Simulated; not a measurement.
FeS2:
```yaml
crystal:
  lattice:
    - [5.40283, 0.00000, 0.00000]
    - [0.00000, 5.40283, 0.00000]
    - [0.00000, 0.00000, 5.40283]
  atoms:
    - { symbol: Fe, position: [0.00000, 0.00000, 0.00000] }
    - { symbol: Fe, position: [0.50000, 0.00000, 0.50000] }
    - { symbol: Fe, position: [0.50000, 0.50000, 0.00000] }
    - { symbol: Fe, position: [0.00000, 0.50000, 0.50000] }
    - { symbol: S, position: [0.38498, 0.38498, 0.38498] }
    - { symbol: S, position: [0.11502, 0.61502, 0.88498] }
    - { symbol: S, position: [0.88498, 0.11502, 0.61502] }
    - { symbol: S, position: [0.61502, 0.88498, 0.11502] }
    - { symbol: S, position: [0.61502, 0.61502, 0.61502] }
    - { symbol: S, position: [0.88498, 0.38498, 0.11502] }
    - { symbol: S, position: [0.11502, 0.88498, 0.38498] }
    - { symbol: S, position: [0.38498, 0.11502, 0.88498] }
```

x, y and z are the axes in which the lattice vectors are written.

**Question.** Give the high-frequency dielectric tensor and the Born effective charge tensors of the independent atoms from DFPT, plane-wave PAW r²SCAN.

**Answer.** 
ε∞:
```
15.1  0.00  0.00
0.00  15.1  0.00
0.00  0.00  15.1
```
Z* of atom 1 (Fe), rows: field, columns: displacement, in e:
```
-3.50  -0.38  -0.09
-0.09  -3.50  -0.38
-0.38  -0.09  -3.50
```
Z* of atom 5 (S), rows: field, columns: displacement, in e:
```
1.75  0.18  0.07
0.07  1.75  0.18
0.18  0.07  1.75
```

Static charges for comparison (Bader): Fe1 +0.80, S5 -0.40 e. Born charges measure polarisation by displacement and can exceed these by far.

Space group Pa-3. The r²SCAN relaxation kept the symmetry of its start. The workflow began spin-polarised and lost its moments.

Potentials: the later of the program's two PAW sets.
